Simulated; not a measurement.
## AcRu2 (AlB2-type structure)

The computed numbers are results of PBEsol, scalar-relativistic (no spin polarisation) in a plane-wave PAW code at 600 eV, Γ-centred 8×8×8 mesh, 0.05 eV Gaussian smearing; PAW files: the program's generated set soft_2.

```xyz
3
Lattice="4.1774 0.0000 0.0000 -2.0887 3.6177 0.0000 0.0000 0.0000 4.6193" Properties=species:S:1:pos:R:3 pbc="T T T"
Ac    0.0000    0.0000    0.0000
Ru    0.0000    2.4118    2.3096
Ru    2.0887    1.2059    2.3096
```

The cell came from substitution into a structure type; no database entry of this phase was matched, which doesn't show that none exists.

Cell and atoms are those of this level's equilibrium.

Path: Γ–M–K–Γ–A–L–H–A | L–M | H–K, with Γ = (0.000, 0.000, 0.000), M = (0.500, 0.000, 0.000), K = (0.333, 0.333, 0.000), A = (0.000, 0.000, 0.500), L = (0.500, 0.000, 0.500), H = (0.333, 0.333, 0.500) in reciprocal vectors of the calculation's cell.

**Question.** Is it a metal or an insulator, and if it has a gap, where are the band edges on this path?

**Answer.** A metal: bands cross the Fermi level.

Levels between -3 and 5 eV from the Fermi level at the path's named points:
| point | below E_F (eV) | above E_F (eV) |
| --- | --- | --- |
| Γ | -2.93 -2.93 -2.05 -2.05 -1.99 -1.99 -0.64 -0.64 -0.58 | 1.98 1.98 2.15 2.99 |
| M | -2.88 -2.84 -2.29 -1.77 -1.48 -1.31 | 0.49 0.90 2.58 2.60 3.38 3.72 4.68 |
| K | -2.94 -2.94 -2.55 -2.55 -1.86 -1.86 -0.03 | 0.88 1.02 1.02 2.63 3.49 3.49 3.78 4.62 4.62 |
| A | -2.60 -2.56 -2.56 -1.92 -1.92 -1.49 | 0.03 0.03 0.14 3.72 3.88 3.88 3.89 4.81 4.81 |
| L | -2.04 -0.91 -0.89 | 0.17 0.41 0.63 0.92 1.56 2.14 3.08 |
| H | -1.74 -1.74 -1.69 -1.69 -0.01 -0.01 | 0.82 1.36 1.36 2.64 2.79 4.38 |

The calculation's cell holds 53 valence electrons, an odd number. Without magnetic order each band takes two, so one stays part-filled and the crystal must be a metal. (Only strong correlation, outside this picture, could make a Mott insulator of it.)

No spin–orbit coupling, a notable omission for heavy elements.

Run time: the PBEsol single point behind this (3 atoms in its input) took 33 s of wall time on 4 threads (processor not recorded). Command: `dft run input.yaml --threads 4 --pin off --max-ram 4096MiB --backend cpu --events-out ev --progress --plain --runs-dir out`. The program was a development build.
